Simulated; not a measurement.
A relaxed cell of TiFe (Pm-3m (No. 221)), relaxed on a k-mesh at least as fine as the one used below. Computed with PBE (plane waves to 420 eV, PAW, scalar-relativistic). Γ-centred k-mesh 6×11×11 on the run's cell (coarser than for final values), Fermi–Dirac smearing 0.05 eV.

```
CELL_PARAMETERS angstrom
      5.90815     0.00000     0.00000
      0.00000     2.95407     0.00000
      0.00000     0.00000     2.95407
ATOMIC_POSITIONS crystal
  Fe 0.00000 0.00000 0.00000
  Fe 0.50000 0.00000 0.00000
  Ti 0.25000 0.50000 0.50000
  Ti 0.75000 0.50000 0.50000
```

Every atom was then displaced, and the forces became (eV/Å):

```json
[
 {"atom": "Fe1", "Fx": "0.20", "Fy": "-0.60", "Fz": "0.18"},
 {"atom": "Fe2", "Fx": "0.34", "Fy": "-1.22", "Fz": "-0.78"},
 {"atom": "Ti3", "Fx": "-0.65", "Fy": "0.95", "Fz": "0.49"},
 {"atom": "Ti4", "Fx": "0.11", "Fy": "0.86", "Fz": "0.10"}
]
```

Q: Which atom was moved farthest relative to the others, and in which direction?

A: Fe2, by (-0.02, 0.12, 0.08) Å (0.15 Å, mean shift removed); the next is Ti3 with 0.11 Å. Its force makes an angle of 176° with its move.

All displacements (Å):

| atom | ux | uy | uz |
|---|---|---|---|
| Fe1 | 0.055 | 0.048 | -0.002 |
| Fe2 | 0.053 | 0.115 | 0.107 |
| Ti3 | 0.112 | -0.090 | -0.034 |
| Ti4 | 0.091 | -0.084 | 0.035 |

Q: Estimate the energy cost of the displacement in the harmonic approximation and compare with the calculation.

A: For a harmonic well ΔE = −½ Σ F·u = 0.229 eV a cell, or 57 meV/atom. The calculated energy relative to the undisplaced cell is +0.06 eV/atom, so the harmonic estimate holds well.

No spin polarisation in the result: the starting moments vanished. A magnetic state may lie lower.

The run that gave the undisplaced cell could not lose the symmetry of its start; a randomly shaken copy of 4 atoms returns to this structure.
